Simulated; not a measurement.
CoPtO2 (space group R-3m)

```xyz
4
Lattice="1.4269 0.8238 5.9663 -1.4269 0.8238 5.9663 0.0000 -1.6477 5.9663" Properties=species:S:1:pos:R:3 pbc="T T T"
Co     0.0000     0.0000     8.9494
Pt     0.0000     0.0000     0.0000
O      0.0000     0.0000     2.0110
O      0.0000     0.0000    15.8877
```

E(V) scan at fixed shape, V₀ the volume above. The atoms relax within the cell's symmetry.

Computed with PBE (plane waves to 420 eV, PAW, scalar-relativistic). k mesh 15×15×15 (Γ-centred), Fermi-Dirac smearing 0.05 eV. Stress and pressure are positive under compression. CoPtO2 is run without spin polarisation and with no Hubbard U. CoPtO2 was relaxed with its symmetry unable to fall. Spin-orbit coupling is left out, though Pt is heavy. The relaxation of CoPtO2 began in P1 and ended in this group. This structure of CoPtO2 comes from the Materials Project and wasn't matched to a measured cell, so whether it has been observed is unchecked.

```csv
V (Å³/cell),P (GPa)
35.35,64.3
37.03,42.1
38.72,[?]
40.40,10.9
42.08,0.0
43.77,-8.5
45.45,-15.2
47.13,[?]
48.82,[?]
```

Question: Fill in the missing entries.

Answer: 
- 38.72, P (GPa): 24.6
- 47.13, P (GPa): -20.5
- 48.82, P (GPa): -24.5

(A scan under strain: stresses follow from slopes of the energy per volume, elastic moduli from its curvatures.)
